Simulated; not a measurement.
**How the vibrations of AlCu₃ change with volume**

Theory: DFT LDA, scalar-relativistic, plane waves, PAW. Plane waves to 420 eV; Γ-centred k mesh 12×12×12; Fermi-Dirac smearing of 0.15 eV. No spin polarisation. Phonons by linear response, acoustic sum rule imposed.

The cell, relaxed at this level:
```
Al Cu
1.0
     0.00000    2.85000    2.85000
     2.85000    0.00000    2.85000
     2.85000    2.85000    0.00000
Al Cu
1 3
Direct
  0.00000 0.00000 0.00000
  0.50000 0.50000 0.50000
  0.25000 0.25000 0.25000
  0.75000 0.75000 0.75000
```

In a metal, frequencies depend on the k mesh and the smearing, soft modes most.

Cells at 0.98 and 1.02 times the equilibrium volume were relaxed in shape and atoms as far as symmetry leaves them free; γ = −d ln ν / d ln V, modes matched by rank. Linear response on a 2×2×2 q mesh; q in fractions of the reciprocal vectors.

Task: Give the frequencies (cm⁻¹) at the three volumes and the mode Grüneisen parameters.

Result:
```
               q  0.98 V    V  1.02 V     γ  degeneracy
  0.00 0.00 0.00     175  166     158  2.58           3
  0.00 0.00 0.00     210  200     191  2.45           3
  0.00 0.00 0.00     317  306     294  1.89           3
 0.00 0.00 -0.50      92   87      83  2.61           2
 0.00 0.00 -0.50     109  103      98  2.71           2
 0.00 0.00 -0.50     140  135     130  1.83           1
 0.00 0.00 -0.50     157  151     145  1.92           1
 0.00 0.00 -0.50     225  215     206  2.24           1
 0.00 0.00 -0.50     233  223     213  2.28           2
 0.00 0.00 -0.50     322  310     299  1.90           2
 0.00 0.00 -0.50     326  314     303  1.81           1
0.00 -0.50 -0.50     34i  36i     38i     –           2
0.00 -0.50 -0.50     177  170     163  1.99           2
0.00 -0.50 -0.50     188  180     171  2.33           1
0.00 -0.50 -0.50     188  181     173  2.11           1
0.00 -0.50 -0.50     189  182     175  1.86           1
0.00 -0.50 -0.50     207  198     190  2.16           2
0.00 -0.50 -0.50     315  304     294  1.74           1
0.00 -0.50 -0.50     335  322     310  1.96           2
```

i marks imaginary modes: the cell is unstable against these displacements at all three volumes, and γ isn't given for them.

Task: What pressures hold the two strained cells, and what bulk modulus follows?

Result: 3.52 GPa at 0.98 V and -3.14 GPa at 1.02 V, so B = −dP/d ln V ≈ 167 GPa.

Wall-clock times, where recorded: LDA single point (2 runs, 4 atoms), 4.4 to 6 s each on one thread of Intel Xeon Platinum 8488C (Sapphire Rapids); LDA cell relaxation (4 atoms), 7.7 s on 2 threads of Intel Xeon 6975P-C (Granite Rapids); LDA phonon run (3 runs), 4.8 to 6.5 min each on 2 threads of virtual AMD Turin (Zen 5). Launch command of the longest: `dft run input.yaml --threads 2 --pin off --max-ram 6144MiB --backend cpu --events-out ev --progress --plain --runs-dir out`. This isn't a like-for-like benchmark. The hosts were shared with other jobs. The program was a development build.
